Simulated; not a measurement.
AlN:
Space group Fm-3m (No. 225); a = 4.045 Å, b = 4.045 Å, c = 4.045 Å, α = 90.00°, β = 90.00°, γ = 90.00°

| atom | site | symmetry | x | y | z |
|---|---|---|---|---|---|
| Al | 4b | m-3m | 0.5000 | 0.5000 | 0.5000 |
| N | 4a | m-3m | 0.0000 | 0.0000 | 0.0000 |
(The calculation used a cell of 2 atoms; values per cell refer to that cell.)

Relaxed with PBEsol. Independent-particle spectrum: no excitons, no local fields, no scissors shift; 0.1 eV broadening; ε₁ of the summed bands alone.

Tabulate the dielectric function from PBEsol in a plane-wave PAW code.



| E (eV) | ε₁ xx | ε₂ xx |
|---|---|---|
| 0.0 | 5.29 | 0.00 |
| 0.5 | 5.30 | 0.00 |
| 1.0 | 5.34 | 0.00 |
| 1.5 | 5.40 | 0.00 |
| 2.0 | 5.49 | 0.00 |
| 2.5 | 5.61 | 0.00 |
| 3.0 | 5.78 | 0.00 |
| 3.5 | 5.99 | 0.00 |
| 4.0 | 6.26 | 0.00 |
| 4.5 | 6.63 | 0.00 |
| 5.0 | 7.13 | 0.00 |
| 5.5 | 7.91 | 0.00 |
| 6.0 | 8.85 | 0.49 |
| 6.5 | 10.01 | 0.80 |
| 7.0 | 12.78 | 1.24 |
| 7.5 | 13.97 | 7.37 |
| 8.0 | 12.98 | 11.23 |
| 8.5 | 9.65 | 15.19 |
| 9.0 | -1.00 | 19.68 |
| 9.5 | -4.22 | 10.40 |
| 10.0 | -2.59 | 6.47 |
| 10.5 | 0.14 | 5.52 |
| 11.0 | -0.93 | 6.40 |
| 11.5 | 0.53 | 4.43 |
| 12.0 | 0.38 | 7.74 |

From ε at 5.9 eV (xx: 8.69 + 0.42i), find n, k, the normal reflectivity and the absorption coefficient.

n = 2.95, k = 0.071, R = 24 %, α = 2kE/ħc = 42000 cm⁻¹.

With all bands, ε∞ without local fields is 5.36. DFPT, with local fields, gives 5.17.

This is a known high-pressure phase of the composition, computed here at zero pressure and temperature. The PBEsol relaxation kept the symmetry of its start; whether a distortion lowers the energy is not shown.

Potentials: the later of the program's two PAW sets.
